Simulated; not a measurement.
With DFT-r²SCAN with PAW potentials, K₂Sn₂O₃ in the cubic phase (I2_13; K on 8a, Sn on 8a, O on 12b) relaxes to a = 8.360 Å. Sn has 3 nearest neighbours from 2.06 Å (trigonal pyramidal). Its formation energy from the elements is -1.57 eV/atom, with no fitted shifts.

The Kohn–Sham gap is 1.50 eV (indirect). The valence maximum lies at H and the conduction minimum on the Γ–H line, 84 % of the way from Γ (6 equivalent valleys). HSE06 on the same cell gives 1.86 eV. Gap from r²SCAN with spin–orbit coupling: 1.39 eV. Electrons at the band edge weigh 0.48, 0.54, 1.8 mₑ (principal values). The hole mass is 0.25 mₑ (isotropic).

An equation-of-state fit gives a bulk modulus of 26.1 GPa. Bader charges are K +0.82, Sn +1.25, O -1.38 e.

The workflow started from a Materials Project entry (that database holds measured and hypothetical structures alike); the Crystallography Open Database copy checked does not list it. COD files the formula under space group No. 166. Its standing as an ambient phase is unchecked. The r²SCAN relaxation kept the symmetry of its start; its stability against distortions is not shown here. The references are the lowest solids computed at this level, not always the standard phases (solids in place of the gases). Scalar-relativistic: spin–orbit coupling is off unless named, which matters more the heavier the elements.

Potentials: the earlier of the program's two PAW sets. The files were generated under PBE; for other functionals the program regenerates the frozen cores, and for LDA and PBEsol the local potential too.
